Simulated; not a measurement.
A starting guess for GeS:

```xyz
2
Lattice="3.4702 0.0000 0.0000 -1.7351 3.0052 0.0000 0.0000 0.0000 3.3867" Properties=species:S:1:pos:R:3 pbc="T T T"
Ge     0.0000     0.0000     0.0000
S      1.7351     1.0017     1.6933
```

Q: What pressure does PBE in a plane-wave PAW code find here?

A: 10.5 GPa.

Q: Cell and atoms are relaxed under the start's symmetry. What changes?

A: The volume grows by 14.3 % and the energy changes by -79 meV/atom; space group P-6m2. Structure at the end of this first relaxation, on a coarse k-mesh:
```xyz
2
Lattice="3.6255 0.0000 0.0000 -1.8127 3.1397 0.0000 0.0000 0.0000 3.5455" Properties=species:S:1:pos:R:3 pbc="T T T"
Ge     0.0000     0.0000     0.0000
S      1.8127     1.0466     1.7727
```

The cell is a constructed one: a structure type filled with these elements; neither database checked (COD, Materials Project) lists it. COD files the formula under space group No. 62, so this cell is another polymorph or a model. Whether it is the stable phase at ambient conditions was not checked. The PBE relaxation kept the symmetry of its start; its stability against distortions is not shown here.

Potentials: the later of the program's two PAW sets.
